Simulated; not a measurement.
An unnamed-code run. Input:

Unnamed-code input:
```yaml
crystal:
  lattice:
    - [-1.6858903603, 2.330681662, 5.9241919458]
    - [1.6858903603, -2.330681662, 5.9241919458]
    - [1.6858903603, 2.330681662, -5.9241919458]
  atoms:
    - { symbol: Nb, position: [0.3748485692, 0.8748485692, 0.5] }
    - { symbol: Nb, position: [0.6251514308, 0.1251514308, 0.5] }
    - { symbol: P, position: [0.2370822661, 0.5, 0.7370822661] }
    - { symbol: P, position: [0.7629177339, 0.5, 0.2629177339] }
    - { symbol: S, position: [0.7882147938, 0.7882147938, 0.0] }
    - { symbol: S, position: [0.2117852062, 0.2117852062, 0.0] }
kpoints:
  mp_grid: { grid: [15, 15, 15] }
  band_path:
    path:
      - [[0.0, 0.0, 0.0], [0.5, 0.5, -0.5], [0.2702460554, 0.7297539446, -0.2702460554]]  # Γ-X-F_2
      - [[-0.2702460554, 0.2702460554, 0.2702460554], [0.0, 0.0, 0.0], [0.2886943615, -0.2886943615, 0.2886943615]]  # Σ_0-Γ-Y_0
      - [[0.7113056385, 0.2886943615, -0.2886943615], [0.5, 0.5, -0.5]]  # U_0-X
      - [[0.0, 0.0, 0.0], [0.0, 0.5, 0.0], [0.25, 0.25, 0.25], [0.5, 0.0, 0.0], [0.0, 0.0, 0.0], [0.0, 0.0, 0.5], [0.25, 0.25, 0.25]]  # Γ-R-W-S-Γ-T-W
    npoints: 10
basis: { xc_grid: 2 }
hamiltonian:
  xc: lda
  pseudopotentials: { kind: paw }
scf:
  n_extra_bands: 12
  convergence: { dr2_threshold: 0.0000000001 }
  occupations: { method: gaussian, width: 0.05 }
checkpoint: { write: metal.run }
output:
  forces: true
  stress: true
  eigenvalues: true
  cutoff_correction: 700 eV
  dos:
    e_range: [-15.0, 12.0]
    de: 0.05
    nscf_kmesh: { grid: [23, 23, 23] }
    projected: { site_lists: { cell: [Nb, P, S] } }
```

Output (shortened):

```
basis.fft_grid_basis auto: the FFT boxes are laid along the combinations [[1, 0, 1], [0, 1, 1], [0, 0, 1]] of the cell's own vectors, 4.661, 3.372 and 6.586 Å …
Pseudopotentials: kind: paw
Pseudopotential: Nb, paw, valence charge 13
Pseudopotential: P, paw, valence charge 5
Pseudopotential: S, paw, valence charge 6
Functional definition: SPW92
Crystal: 6 atoms, lattice volume = 93.111 Å³
Basis set: ecut = 420 eV, 1821 PW (Γ), FFT grids on a1+a3, a2+a3, a3, exchange–correlation on 64×48×90 points (8 copies of the dense FFT grid, shifted against one another)
Bands: 36, of which v1, the nominal top of the filled ones, is band 24 counted from 1 (23 counted from 0)
Symmetry: 8 space group operations
Space group: Immm (ITA 71), of the structure as read, at distance tolerance 4.5e-5 Å
k-points: 512 of 3375
PAW frozen core: Nb, regenerated for the run's functional, and the local potential with it
PAW frozen core: P, regenerated for the run's functional, and the local potential with it
PAW frozen core: S, regenerated for the run's functional, and the local potential with it
Initial wavefunctions: pseudopotential atomic-orbital guess
Eigensolver: davidson
Functional: x = slater, c = lda
SCF iter   1: F=—  HF=-12082.018764 eV  |F-HF|=—  |Δ(HF+E_count)|=         —  Δρ=7.95e-3  dr2=3.10e-2  ethr=1.77e-3  ⟨swp⟩=6.1  Hψ=89028  notcnv=0  defer=300
all-band conjugate gradients solve this SCF's bands
preconditioner: auto → Kerker (q_TF=auto, 2.443 Å⁻¹)
SCF iter   2: F=—  HF=-12082.016163 eV  |F-HF|=—  |Δ(HF+E_count)|=   2.60e-3  Δρ=4.55e-3  dr2=1.21e-2  ethr=6.45e-5  ⟨swp⟩=1.1  Hψ=22592  notcnv=0  defer=962
SCF iter   3: F=—  HF=-12082.014720 eV  |F-HF|=—  |Δ(HF+E_count)|=   1.44e-3  Δρ=4.27e-4  dr2=1.94e-4  ethr=2.52e-5  ⟨swp⟩=2.7  Hψ=22724  notcnv=0  defer=962
SCF iter   4: F=—  HF=-12082.014692 eV  |F-HF|=—  |Δ(HF+E_count)|=   2.78e-5  Δρ=1.02e-4  dr2=1.47e-5  ethr=4.05e-7  ⟨swp⟩=2.0  Hψ=22624  notcnv=0  defer=962
SCF iter   5: F=—  HF=-12082.014691 eV  |F-HF|=—  |Δ(HF+E_count)|=   1.14e-6  Δρ=2.09e-5  dr2=1.03e-6  ethr=3.07e-8  ⟨swp⟩=2.2  Hψ=22406  notcnv=0  defer=962
SCF iter   6: F=—  HF=-12082.014691 eV  |F-HF|=—  |Δ(HF+E_count)|=   5.74e-8  Δρ=5.32e-6  dr2=1.09e-7  ethr=2.14e-9  ⟨swp⟩=2.6  Hψ=22381  notcnv=0  defer=962
SCF iter   7: F=—  HF=-12082.014691 eV  |F-HF|=—  |Δ(HF+E_count)|=   2.10e-8  Δρ=1.48e-6  dr2=6.13e-9  ethr=2.27e-10  ⟨swp⟩=2.4  Hψ=21083  notcnv=0  defer=962
SCF iter   8: F=—  HF=-12082.014691 eV  |F-HF|=—  |Δ(HF+E_count)|=   1.46e-9  Δρ=3.74e-7  dr2=3.45e-10  ethr=1.28e-11  ⟨swp⟩=2.3  Hψ=22424  notcnv=0  defer=962
SCF iter   9: F=-12082.014691 eV  HF=-12082.014691 eV  |F-HF|=5.46e-12  |Δ(HF+E_count)|=  6.18e-11  Δρ=9.69e-8  dr2=1.29e-11  ethr=1.00e-12  ⟨swp⟩=9.7  Hψ=78685  notcnv=0
SCF 1 converged in 9 iterations: F = -12082.014691 eV  dr2 = 1.29e-11
NSCF: frozen V_eff on 114 k-points
NSCF: frozen V_eff on 1728 k-points
SCF converged after 9 iterations
Free energy (F): -12082.014691 eV
Harris-Foulkes:  -12082.014691 eV  (|F-HF|=5.46e-12)
Internal energy: -12082.010741 eV  (E = F + TS)
E sigma→0 (E₀):  -12082.012716 eV
Entropy (-TS):   -0.003950 eV (-0.658 meV/atom)
Estimated correction to a cutoff of 700 eV: -0.004102 eV
Fermi energy:    13.972017 eV
--- Per-component energies (eV) ---
  E_band       = -129.715453
  E_kinetic    = 1158.164025
  E_local      = -2079.260515  (includes V_loc(G=0)·N_el)
  E_nonlocal   = 375.408244
  E_hartree    = 698.062493
  E_xc         = -670.769539
  E_vxc        = -731.683945  (∫ρ·V_xc dr)
  E_paw        = -8147.470905  (= ΣΔE_a)
  E_vpaw       = -248.468316  (= ΣTr[D̂ρ^β])
  E_aug_tail   = 0.000024  (compensation charges beyond the density's cutoff)
  E_ewald      = -3417.537055
  E_core_change = 1.392487  (= ΣΔE_core)
  E_smearing   = -0.003950  (= −TS)
  E_closure    = 0.000000  (closes the sum)
  Σ components = -12082.014691   (vs F -12082.014691, Δ=0.00e0)
  [band-id]    e_kinetic+e_local+e_nonlocal+2·e_hartree+e_vxc+e_vpaw+e_augmentation_tail = -129.715497   (vs E_band -129.715453, Δ=-4.35e-5)
--- Forces (eV/Å), atoms counted from 1 ---
  atom   1  Nb     0.00000000     0.00000000     0.00006519
  atom   2  Nb     0.00000000     0.00000000    -0.00006519
  atom   3  P      0.00000000     0.00132204     0.00000000
  atom   4  P      0.00000000    -0.00132204     0.00000000
  atom   5  S      0.00000000     0.00000000    -0.00044832
  atom   6  S      0.00000000     0.00000000     0.00044832
  max |Σ_I F_I| component: 2.17e-19 eV/Å
--- Stress (GPa, compression-positive) ---
       -0.002792       0.000000       0.000000
        0.000000       0.004044       0.000000
        0.000000       0.000000       0.002960
  P = ⅓ Tr σ = 0.0014 GPa (0.014 kbar)
  The stress holds the Pulay correction. Without it, at fixed plane waves, as pw.x and ABINIT print it: P = -0.0291 GPa
  The stress includes an estimate of the error left by incomplete SCF convergence (largest component 0.0000 GPa).
--- Band table (eV; the first three rows and the last of 512) ---
  k-point 0: bands = ["-41.6003", "-41.5603", "-17.9584", "-17.8388", "-17.8069", "-17.6920", "-17.6509", "-17.5331", "-1.5849", "0.8494", "1.1119", "5.3506", "5.8818", "6.5583", "7.2266", "9.7829", "10.0266", "10.1063", "11.3852", "11.8589", "12.0215", "12.1273", "12.5518", "13.6449", "14.0309", "14.0864", "15.5282", "15.7600", "15.9002", "16.1476", "16.4956", "17.9464", "18.2433", "18.2740", "18.8771", "20.2066"]
  k-point 1: bands = ["-41.5995", "-41.5597", "-17.9555", "-17.8384", "-17.8061", "-17.7037", "-17.6611", "-17.5325", "-1.5069", "0.8653", "1.0954", "4.9210", "6.3874", "6.5616", "7.3695", "9.7098", "9.9608", "10.0075", "11.4021", "11.7054", "11.9284", "11.9745", "12.3177", "13.4991", "14.0490", "14.2378", "15.5621", "15.8894", "16.0475", "16.0596", "16.6058", "18.0339", "18.1714", "18.6400", "18.8088", "20.3985"]
  k-point 2: bands = ["-41.5973", "-41.5579", "-17.9470", "-17.8374", "-17.8037", "-17.7365", "-17.6898", "-17.5309", "-1.2790", "0.9140", "1.0481", "4.3768", "6.6630", "7.1482", "7.6340", "9.5023", "9.7842", "9.8201", "11.1007", "11.3806", "11.7057", "11.7875", "11.8365", "13.2256", "14.1910", "14.4689", "15.7599", "15.9481", "16.1385", "16.3652", "16.6869", "17.6597", "18.5448", "18.9274", "19.4312", "20.7158"]
  k-point 511: bands = ["-41.5973", "-41.5620", "-17.9163", "-17.8559", "-17.7873", "-17.7103", "-17.6544", "-17.5752", "-0.9918", "-0.2489", "1.3293", "5.3777", "6.5993", "7.2056", "8.3893", "8.8270", "8.9001", "9.8595", "10.3782", "11.9868", "12.0202", "12.2061", "12.2205", "12.2373", "13.8413", "15.2134", "15.2990", "15.7964", "16.8522", "17.0425", "17.2919", "17.3512", "18.9735", "19.4639", "20.0071", "20.2172"]
  band table: 36 of 36 bands, residual norms ≤ 1.0e-3 eV
```

Cost: very roughly 7 core-minutes on shared cores.

The workflow started from an entry of the Crystallography Open Database (COD). Its standing as an ambient phase is unchecked. Symmetry was held in the LDA relaxation; its stability against distortions is not shown here. No spin polarisation was allowed. Scalar-relativistic: spin–orbit coupling is off unless named, which matters more the heavier the elements.

Potentials: the later of the program's two PAW sets.

The unnamed code is a plane-wave DFT program.
